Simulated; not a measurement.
Input:

GaAs:
```cif
data_AsGa
_chemical_formula_sum 'As1 Ga1'
_space_group_name_H-M_alt 'P 1'
_space_group_IT_number 1
_cell_length_a 4.00681
_cell_length_b 4.00681
_cell_length_c 4.00681
_cell_angle_alpha 60.000
_cell_angle_beta 60.000
_cell_angle_gamma 60.000
loop_
_space_group_symop_operation_xyz
  'x, y, z'
loop_
_atom_site_label
_atom_site_type_symbol
_atom_site_fract_x
_atom_site_fract_y
_atom_site_fract_z
_atom_site_occupancy
As1 As 0.75000 0.75000 0.75000 1
Ga1 Ga 0.00000 0.00000 0.00000 1
```

This is the r²SCAN-relaxed structure.

All from the unnamed program at the r²SCAN level (PAW), unless another level is named. Estimate the Bader charges.

As -0.76, Ga +0.76 e.

Space group F-43m (zinc blende). Symmetry was held in the r²SCAN relaxation.

Potentials: the later of the program's two PAW sets.
